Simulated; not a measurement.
In the unnamed program at the PBE level (PAW), Co2SiB2 in the orthorhombic phase (Cmmm; Si on 2a, Co on 4j, B on 4i) relaxes to a = 3.006 Å, b = 10.463 Å, c = 2.734 Å. Against the elements it lies at -164 meV/atom, with no fitted shifts.

Electronic character: metallic (no gap). The magnetic state found is non-magnetic (starting moments vanished).

The start of the workflow was typed in or built on a structure type; neither database checked (COD, Materials Project) lists it. Whether it is the stable phase at ambient conditions was not checked. The PBE relaxation kept the symmetry of its start; its stability against distortions is not shown here. The workflow began spin-polarised and lost its moments. The references are the lowest solids computed at this level, not always the standard phases.

Potentials: the earlier of the program's two PAW sets.
